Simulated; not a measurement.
GdBr$_{3}$:
```yaml
crystal:
  lattice:
    - [3.64787, 6.30054, 0.00000]
    - [-3.64787, 6.30054, 0.00000]
    - [-2.37607, 0.00000, 6.64211]
  atoms:
    - { symbol: Gd, position: [0.16654, 0.16654, 0.00000] }
    - { symbol: Gd, position: [0.83346, 0.83346, 0.00000] }
    - { symbol: Br, position: [0.78392, 0.21608, 0.75490] }
    - { symbol: Br, position: [0.21608, 0.78392, 0.24510] }
    - { symbol: Br, position: [0.93770, 0.42139, 0.24082] }
    - { symbol: Br, position: [0.06230, 0.57861, 0.75918] }
    - { symbol: Br, position: [0.42139, 0.93770, 0.75918] }
    - { symbol: Br, position: [0.57861, 0.06230, 0.24082] }
```

Relaxed with r²SCAN. The run started spin-polarised and ended ferromagnetic.

Problem. Which orbitals make up the states near the band edges in r²SCAN (plane waves, PAW)?

Solution. Top 1 eV of the valence band: Br 4p 95 %. Bottom 1 eV of the conduction band: Gd 4f 91 %, Gd 5d 6 %. Projections are on Löwdin-orthogonalised atomic valence shells; empty p or d shells of many metals are not among them.

Problem. Tabulate the density of states.

Solution. States/eV per cell of 8 atoms, in 0.25 eV bins, energy from the valence-band maximum.

| E (eV) | total | Br 4p | Gd 4f | Gd 5d |
|---|---|---|---|---|
| -7.86 | 0.00 | 0.00 | 0.00 | 0.00 |
| -7.61 | 0.00 | 0.00 | 0.00 | 0.00 |
| -7.36 | 0.00 | 0.00 | 0.00 | 0.00 |
| -7.11 | 0.00 | 0.00 | 0.00 | 0.00 |
| -6.86 | 0.00 | 0.00 | 0.00 | 0.00 |
| -6.61 | 0.00 | 0.00 | 0.00 | 0.00 |
| -6.36 | 0.00 | 0.00 | 0.00 | 0.00 |
| -6.11 | 0.00 | 0.00 | 0.00 | 0.00 |
| -5.86 | 0.00 | 0.00 | 0.00 | 0.00 |
| -5.61 | 0.00 | 0.00 | 0.00 | 0.00 |
| -5.36 | 0.00 | 0.00 | 0.00 | 0.00 |
| -5.11 | 0.00 | 0.00 | 0.00 | 0.00 |
| -4.86 | 0.00 | 0.00 | 0.00 | 0.00 |
| -4.61 | 0.00 | 0.00 | 0.00 | 0.00 |
| -4.36 | 0.00 | 0.00 | 0.00 | 0.00 |
| -4.11 | 0.00 | 0.00 | 0.00 | 0.00 |
| -3.86 | 0.00 | 0.00 | 0.00 | 0.00 |
| -3.61 | 56.00 | 0.53 | 55.38 | 0.02 |
| -3.36 | 0.00 | 0.00 | 0.00 | 0.00 |
| -3.11 | 0.00 | 0.00 | 0.00 | 0.00 |
| -2.86 | 0.00 | 0.00 | 0.00 | 0.00 |
| -2.61 | 2.14 | 1.67 | 0.02 | 0.14 |
| -2.36 | 9.76 | 7.78 | 0.07 | 0.71 |
| -2.11 | 8.01 | 6.46 | 0.03 | 0.99 |
| -1.86 | 19.94 | 16.42 | 0.05 | 3.09 |
| -1.61 | 18.92 | 16.02 | 0.07 | 2.42 |
| -1.36 | 11.70 | 10.23 | 0.08 | 1.10 |
| -1.11 | 10.52 | 9.40 | 0.10 | 0.78 |
| -0.86 | 15.56 | 14.30 | 0.19 | 0.80 |
| -0.61 | 19.61 | 18.58 | 0.28 | 0.52 |
| -0.36 | 23.96 | 23.09 | 0.29 | 0.38 |
| -0.11 | 3.88 | 3.76 | 0.05 | 0.04 |
| 0.14 | 0.00 | 0.00 | 0.00 | 0.00 |
| 0.39 | 0.00 | 0.00 | 0.00 | 0.00 |
| 0.64 | 0.00 | 0.00 | 0.00 | 0.00 |
| 0.89 | 0.00 | 0.00 | 0.00 | 0.00 |
| 1.14 | 0.00 | 0.00 | 0.00 | 0.00 |
| 1.39 | 0.00 | 0.00 | 0.00 | 0.00 |
| 1.64 | 0.00 | 0.00 | 0.00 | 0.00 |
| 1.89 | 0.00 | 0.00 | 0.00 | 0.00 |
| 2.14 | 0.00 | 0.00 | 0.00 | 0.00 |
| 2.39 | 0.00 | 0.00 | 0.00 | 0.00 |
| 2.64 | 0.00 | 0.00 | 0.00 | 0.00 |
| 2.89 | 0.00 | 0.00 | 0.00 | 0.00 |
| 3.14 | 0.00 | 0.00 | 0.00 | 0.00 |
| 3.39 | 41.24 | 0.21 | 40.47 | 0.21 |
| 3.64 | 14.76 | 0.41 | 14.19 | 0.06 |
| 3.89 | 0.00 | 0.00 | 0.00 | 0.00 |
| 4.14 | 1.51 | 0.19 | 0.00 | 1.25 |
| 4.39 | 5.44 | 0.62 | 0.00 | 4.56 |
| 4.64 | 5.05 | 0.81 | 0.00 | 3.96 |
| 4.89 | 5.28 | 0.44 | 0.02 | 4.61 |
| 5.14 | 9.16 | 0.94 | 0.06 | 7.63 |
| 5.39 | 8.28 | 1.00 | 0.06 | 6.70 |
| 5.64 | 1.31 | 0.16 | 0.01 | 1.06 |
| 5.89 | 4.59 | 0.31 | 0.04 | 3.96 |
| 6.14 | 5.28 | 0.46 | 0.02 | 4.12 |
| 6.39 | 6.22 | 0.73 | 0.01 | 4.19 |
| 6.64 | 6.26 | 1.12 | 0.00 | 3.68 |
| 6.89 | 8.24 | 1.49 | 0.00 | 4.82 |
| 7.14 | 2.47 | 0.31 | 0.00 | 1.10 |
| 7.39 | 3.94 | 0.53 | 0.01 | 1.93 |
| 7.64 | 6.82 | 0.99 | 0.02 | 3.42 |
| 7.89 | 5.88 | 0.82 | 0.01 | 2.62 |
| 8.14 | 3.86 | 0.33 | 0.00 | 0.48 |

Space group C2/m. The first step of the workflow began from a Materials Project structure, measured or hypothetical; the Crystallography Open Database files this formula in space group No. 12, but the cells were not matched. Its standing as an ambient phase is unchecked. Symmetry was held in the r²SCAN relaxation; whether a distortion lowers the energy is not shown. The state shown is ferromagnetic. It is not the lowest found: of 5 collinear starts compared on coarse meshes, the one with the two Gd moments of the cell antiparallel came out slightly lower in energy, with a somewhat wider gap. The 4f shell of Gd is half filled with parallel spins, which leaves no choice of orbital occupation within it. No Hubbard U is applied. A crystal of weakly bound layers computed without a dispersion correction: the cell and the soft elastic constants depend strongly on that. Spin–orbit coupling is left out wherever it is not named.

Potentials: the later of the program's two PAW sets.
